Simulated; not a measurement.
NbN (rock salt)

```
CELL_PARAMETERS angstrom
      0.00000     4.41122     4.41122
      2.20561     2.20561     4.41122
      2.20561     2.20561     0.00000
ATOMIC_POSITIONS crystal
  N  0.00000 0.00000 0.00000
  N  0.50000 0.00000 0.00000
  Nb 0.00000 0.50000 0.50000
  Nb 0.50000 0.50000 0.50000
```

The atoms are displaced by Q × the pattern below (from a DFPT mode at X = (0.5, 0.5, 0.0), largest move 1; Q in Å), at fixed cell. It is one choice among 2 degenerate patterns. (q is in reciprocal vectors of the primitive cell; the cell shown is doubled to hold the pattern.)

| atom | x | y | z |
|---|---|---|---|
| N1 | 0.000 | 0.965 | 0.000 |
| N2 | 0.000 | -0.965 | 0.000 |
| Nb3 | 0.000 | -1.000 | 0.000 |
| Nb4 | 0.000 | 1.000 | 0.000 |

All values below come from r2SCAN (plane waves to 500 eV, PAW, scalar-relativistic). k mesh 18×18×18 (Γ-centred), Fermi-Dirac smearing 0.05 eV. The energy includes the smearing's −TS. With partly filled bands, energies and forces of such displacements shift with the k mesh and the smearing. NbN is run without spin polarisation. NbN was relaxed with its symmetry unable to fall. This is a high-temperature form of NbN. The zero of ΔE is the undisplaced structure. The last digit holds for this mesh only.

```tsv
Q (Å)	ΔE (meV/cell)
-0.2750	withheld
-0.2292	131.0
-0.1833	-1.4
-0.1375	-52.7
-0.0917	-44.4
-0.0458	-11.4
0.0000	0.0
0.0458	-11.4
0.0917	-44.4
0.1375	-52.7
0.1833	-1.4
0.2292	131.0
0.2750	withheld
```

**Question.** Fit an even polynomial form (powers 2, 4, 6) to the given rows and predict ΔE at Q = -0.2750.

**Answer.** Least squares on the 11 given rows: ΔE = (-7311)·Q² + (268800)·Q⁴ + (-1564000)·Q⁶, in meV/cell with Q in Å; root-mean-square residual 1.26 meV/cell. At -0.2750 the fit gives 308.0 meV/cell; the calculation gives 360.5 meV/cell, so the extrapolation is off by -52.5 (-14.6 %). The quadratic term alone would give -552.9 meV/cell: it is negative, as the undisplaced cell is unstable along this move.

(For displaced atoms, the force is minus the slope of the energy, and its curvature is a force constant, which sets phonon frequencies.)
